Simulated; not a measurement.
SiS₂:
```yaml
crystal:
  lattice:
    - [-2.70675, 4.77539, 2.76340]
    - [2.70675, -4.77539, 2.76340]
    - [2.70675, 4.77539, -2.76340]
  atoms:
    - { symbol: S, position: [0.11940, 0.21679, 0.33620] }
    - { symbol: S, position: [0.88060, 0.78321, 0.66380] }
    - { symbol: S, position: [0.61940, 0.28321, 0.90261] }
    - { symbol: S, position: [0.38060, 0.71679, 0.09739] }
    - { symbol: Si, position: [0.75000, 0.75000, 0.00000] }
    - { symbol: Si, position: [0.25000, 0.25000, 0.00000] }
```

Relaxed with PBE+D3(BJ).

Give the optical modes at the zone centre with their infrared and Raman activity from DFPT, PBE+D3(BJ) in a plane-wave PAW code.

Transverse frequencies, without the LO–TO term; a row sums one degenerate level.

```tsv
ω (cm⁻¹)	degeneracy	IR ((D/Å)²/amu)	Raman (Å⁴/amu)	activity	symmetry
84	1	0.00	0.53	Raman	B1g
143	1	0.00	60	Raman	Ag
168	1	0.00	25	Raman	B3g
176	1	0.00	23	Raman	B2g
181	1	0.13	0	IR	B3u
189	1	0.08	0	IR	B2u
337	1	0.00	70	Raman	B1g
356	1	0.00	0	silent	Au
420	1	0.00	790	Raman	Ag
421	1	0.00	24	Raman	B2g
426	1	0.00	36	Raman	B3g
456	1	43.01	0	IR	B1u
568	1	5.56	0	IR	B2u
572	1	4.93	0	IR	B3u
612	1	0.00	82	Raman	B1g
```

How high does the top mode go among those that the LO–TO term moves?

589 cm⁻¹ for q along x, 586 cm⁻¹ for q along y, 573 cm⁻¹ for q along z.

Space group Ibam. The PBE+D3(BJ) relaxation kept the symmetry of its start; phonons on a q-mesh show no instability.

Potentials: the later of the program's two PAW sets.
